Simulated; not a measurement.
HfGeS4:
Space group I4₁/amd, origin choice 1 (No. 141); a = b = 8.3476 Å, c = 7.6176 Å, α = β = γ = 90.00°

| atom | site | symmetry | x | y | z |
|---|---|---|---|---|---|
| Hf | 4a | -4m2 | 0.0000 | 0.0000 | 0.0000 |
| Ge | 4b | -4m2 | 0.0000 | 0.0000 | 0.5000 |
| S | 16h | .m. | 0.3156 | 0.0000 | 0.0364 |
(The calculation used a cell of 12 atoms; values per cell refer to that cell.)

Relaxed at zero pressure with DFT-PBE with PAW potentials.

Problem. The volume is lowered by 6 % and shape and atoms relax at that volume. What pressure results, and how do the axes share the change?

Solution. 5.6 GPa; a -2.5 %, b -2.5 %, c -1.1 %; the energy rises by 22 meV/atom.

Problem. The gap sampled on the k-mesh is 0.63 eV before. And after?

Solution. 0.85 eV.

Problem. Give the new structure.

Solution. 
Space group I4₁/amd, origin choice 1 (No. 141); a = 8.136 Å, b = 8.136 Å, c = 7.537 Å, α = 90.00°, β = 90.00°, γ = 90.00°

| atom | site | symmetry | x | y | z |
|---|---|---|---|---|---|
| Hf | 4a | -4m2 | 0.0000 | 0.0000 | 0.0000 |
| Ge | 4b | -4m2 | 0.0000 | 0.0000 | 0.5000 |
| S | 16h | .m. | 0.3143 | 0.0000 | 0.0370 |

The phase is kept; no other phase was compared at this pressure.

Space group I4_1/amd. The start of the workflow was typed in or built on a structure type; neither database checked (COD, Materials Project) lists it. Whether it is the stable phase at ambient conditions was not checked. The PBE relaxation kept the symmetry of its start; whether a distortion lowers the energy is not shown. No spin polarisation was allowed. Scalar-relativistic: spin–orbit coupling is off unless named, which matters more the heavier the elements.

Potentials: the earlier of the program's two PAW sets.
